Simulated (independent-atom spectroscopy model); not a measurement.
## Angle-resolved photoemission from 5 nm TaN on GaN

Calculated: angle-resolved photoelectron peak ratio of a uniform film on a substrate, with effective attenuation lengths from TPP-2M inelastic mean free paths (nominal band gaps) corrected for elastic scattering by the single-scattering albedo, Dirac-Hartree-Slater cross sections, magic-angle geometry in the dipole approximation. Angles are from the surface normal. Film TaN (13.16 g/cm³) on GaN (6.15 g/cm³), photon energy 5414.7 eV, peaks Ta 3d5/2 (film) and Ga 2s (substrate).

Attenuation lengths: 3.58 nm for the film peak in the film, 3.95 nm for the substrate peak in the film and 5.36 nm in the substrate.

The ratio is R = R∞·[1 − exp(−d/(L_f cos θ))]/exp(−d/(L_s cos θ)), with L_f and L_s the first two lengths and R∞ = 2.432 the ratio of the bulk signals, which holds the third.

| emission angle (°) | film/substrate ratio |
| --- | --- |
| 0 | 6.50 |
| 10 | 6.67 |
| 20 | 7.25 |
| 30 | 8.41 |
| 40 | 10.7 |
| 45 | 12.6 |
| 50 | 15.5 |
| 55 | 20.2 |
